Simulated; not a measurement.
How far is this Al3Cu from the hull?

All numbers below come from DFT PBE, scalar-relativistic, plane waves, PAW. All cells share a 420 eV cutoff and Γ-centred k meshes spaced at most about 0.3 Å⁻¹ (about 0.25 or finer for metals, 2π included). No spin polarisation.

Formation energies are uncorrected and refer to the elements' standard structures at the same level.

These are static total energies at zero pressure.

The competitors are the elements and 6 reference phases of this chemical system (from databases or known types: Al2Cu, Al3Cu, Al3Cu2, Al4Cu9, AlCu, AlCu3), relaxed at the same level; other known phases may be missing.

The candidate was reached from: Al and Cu ordered on fcc sites.

```
Al Cu
1.0
     2.74003   -3.89508    0.00000
     2.74003    3.89508    0.00000
     0.00000    0.00000    2.83370
Al Cu
3 1
Direct
  0.00000 0.00000 0.00000
  0.00000 0.50000 0.50000
  0.50000 0.00000 0.50000
  0.50000 0.50000 0.00000
```

Task: Is it stable, and against what?

Result: Not stable. Its formation energy is -0.047 eV/atom. The lowest competing mixture at this composition is this:

```
phase      space group             source  share of atoms  ΔE_f (eV/atom)
   Al                -            element          0.2500           0.000
Al2Cu  Fm-3m (No. 225)  Materials Project          0.7500          -0.185
```

The mixture lies at -0.139 eV/atom, and the candidate lies 92 meV/atom above it. The candidate matches no cell in the subsets of the Crystallography Open Database and the Materials Project at hand. It is metastable at best. Checks: no imaginary mode at Γ (other wave vectors untested).
